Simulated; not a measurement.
Data:

Ga$_{2}$O$_{3}$:
Space group R-3c, hexagonal axes (No. 167); a = b = 4.9846 Å, c = 13.4404 Å, α = β = 90.00°, γ = 120.00°

```tsv
atom	site	symmetry	x	y	z
Ga	12c	3.	0.0000	0.0000	0.1446
O	18e	.2	0.3036	0.3036	0.7500
```
(The calculation used a cell of 10 atoms; values per cell refer to that cell.)

This is the r²SCAN-relaxed structure.

### Question
All from the unnamed program at the r²SCAN level (PAW), unless another level is named. Predict the Born charges (a third of the trace).

### Answer
Ga +3.28, O -2.19 e.

### Question
Predict the static dielectric constant ε0 (ions relaxed, cell fixed).

### Answer
12.3 (xx = yy), 17.9 (zz).

### Question
And the electronic dielectric constant ε∞ (DFPT)?

### Answer
4.03 (xx = yy), 3.92 (zz).

### Question
And the Bader charges?

### Answer
Ga +2.01, O -1.34 e.

Symmetry was held in the r²SCAN relaxation; of distortions, only those at the zone centre were tested. Scalar-relativistic: spin–orbit coupling is off unless named, which matters more the heavier the elements.

Potentials: the earlier of the program's two PAW sets. The files were generated under PBE; for other functionals the program regenerates the frozen cores, and for LDA and PBEsol the local potential too.
